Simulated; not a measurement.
The relaxed structure here is a generated cell of ZrGe: the first start was made by placing the elements on the sites of a structure type, and the end was not matched to a known phase here, so it may be hypothetical.

The end point of a relaxation of ZrGe. Calculation: r2SCAN (plane waves to 500 eV, PAW, scalar-relativistic).

```cif
data_GeZr
_chemical_formula_sum 'Ge1 Zr1'
_space_group_name_H-M_alt 'P 1'
_space_group_IT_number 1
_cell_length_a 3.86851
_cell_length_b 3.86851
_cell_length_c 3.86851
_cell_angle_alpha 60.000
_cell_angle_beta 60.000
_cell_angle_gamma 60.000
loop_
_space_group_symop_operation_xyz
  'x, y, z'
loop_
_atom_site_label
_atom_site_type_symbol
_atom_site_fract_x
_atom_site_fract_y
_atom_site_fract_z
_atom_site_occupancy
Ge1 Ge 0.00000 0.00000 0.00000 1
Zr1 Zr 0.50000 0.50000 0.50000 1
```

Problem. Determine the symmetry and give the standard cell with its independent sites.

Solution. Space group Fm-3m (No. 225); a = b = c = 5.4709 Å, α = β = γ = 90.00°

```tsv
atom	site	symmetry	x	y	z
Ge	4a	m-3m	0.0000	0.0000	0.0000
Zr	4b	m-3m	0.5000	0.5000	0.5000
```

This is the rock salt type.

Problem. Give the shortest distances between elements (the closest pairs, up to four, under 3.6 Å).

Solution. Ge–Zr 2.74 Å.

```json
{
  "volume_per_atom": "20.47 Å³",
  "band_gap": "zero (metallic)",
  "Density of states at the Fermi level": "about 0.22 states/eV/atom (0.05 eV Fermi–Dirac broadening, 15×15×15 k-mesh)"
}
```

No spin polarisation in the result.

The run could not lose the symmetry of its start: the end is stationary, and may be a saddle point rather than a minimum.
